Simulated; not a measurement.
The relaxed structure here is a generated cell of TaS2: the first start was made by placing the elements on the sites of a structure type, and the end was not matched to a known phase here, so it may be hypothetical. Known forms of TaS2 include space group No. 164.

One stationary structure of TaS₂. All values below come from PBEsol (plane waves to 420 eV, PAW, scalar-relativistic).

```xyz
6
Lattice="0.0000 5.2434 5.2434 5.2434 0.0000 5.2434 5.2434 5.2434 0.0000" Properties=species:S:1:pos:R:3 pbc="T T T"
S      1.3109     1.3109     1.3109
S      1.3109     3.9326     3.9326
S      3.9326     1.3109     3.9326
S      3.9326     3.9326     1.3109
Ta     2.6217     2.6217     2.6217
Ta     0.0000     0.0000     0.0000
```

Find the space group and the Wyckoff positions (tolerance 0.01 Å).

Space group Fd-3m, origin choice 1 (No. 227); a = b = c = 10.4869 Å, α = β = γ = 90.00°

```csv
atom,site,symmetry,x,y,z
S,16d,.-3m,0.6250,0.6250,0.6250
Ta,8b,-43m,0.5000,0.5000,0.5000
```

The origin is shifted by (1/2, 1/2, 1/2) from that of the coordinates above. Without the shift, the same structure has Ta on 8a and S on 16c, an equally valid answer.

This is the AFLOW prototype A2B_cF24_227_c_a (C9, as in SiO2).

Give the shortest distances between elements (the closest pairs, up to four, under 3.6 Å).

S–Ta 2.27 Å.

```json
{
 "volume_per_atom": "48.05 Å³",
 "band_gap": "no gap (metallic)",
 "Density of states at the Fermi level": "about 0.87 states/eV/atom (0.05 eV Fermi–Dirac broadening, 8×8×8 k-mesh)"
}
```

No spin polarisation in the result. A magnetic state may lie lower.

The run could not lose the symmetry of its start, so the end can be a saddle point.

All atoms sit on sites fixed by symmetry, so only the cell could relax.
